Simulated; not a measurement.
Cu2Se:
```cif
data_Cu8Se4
_chemical_formula_sum 'Cu8 Se4'
_space_group_name_H-M_alt 'Fm-3m'
_space_group_IT_number 225
_space_group_name_Hall '-F 4 2 3'
_cell_length_a 5.65148
_cell_length_b 5.65148
_cell_length_c 5.65148
_cell_angle_alpha 90.000
_cell_angle_beta 90.000
_cell_angle_gamma 90.000
loop_
_atom_site_label
_atom_site_type_symbol
_atom_site_symmetry_multiplicity
_atom_site_Wyckoff_symbol
_atom_site_fract_x
_atom_site_fract_y
_atom_site_fract_z
_atom_site_occupancy
Cu1 Cu 8 c 0.25000 0.25000 0.25000 1
Se1 Se 4 a 0.00000 0.00000 0.00000 1
```
(The calculation used a cell of 3 atoms; values per cell refer to that cell.)

Relaxed with LDA.

Decompose the optical modes at the zone centre into irreducible representations, and say which are infrared and Raman allowed.

Point group m-3m: Γ_opt = T1u + T2g. Infrared: T1u. Raman: T2g.

Assign frequencies (DFPT, the unnamed program at the LDA level (PAW)).

T2g 111, T1u 112 cm⁻¹.

The first step of the workflow began from a Materials Project structure, measured or hypothetical; the Crystallography Open Database copy checked does not list it. COD files the formula under space group No. 216, so this cell is another polymorph or a model. Its standing as an ambient phase is unchecked. The LDA relaxation kept the symmetry of its start; of distortions, only those at the zone centre were tested. The run is not spin-polarised. A small band overlap can be real or an error of a semilocal functional. As this level gives no gap, phonon frequencies hold no LO–TO term and depend on the k-mesh and smearing (Fermi–Dirac, 0.1 eV here).

Potentials: the later of the program's two PAW sets.
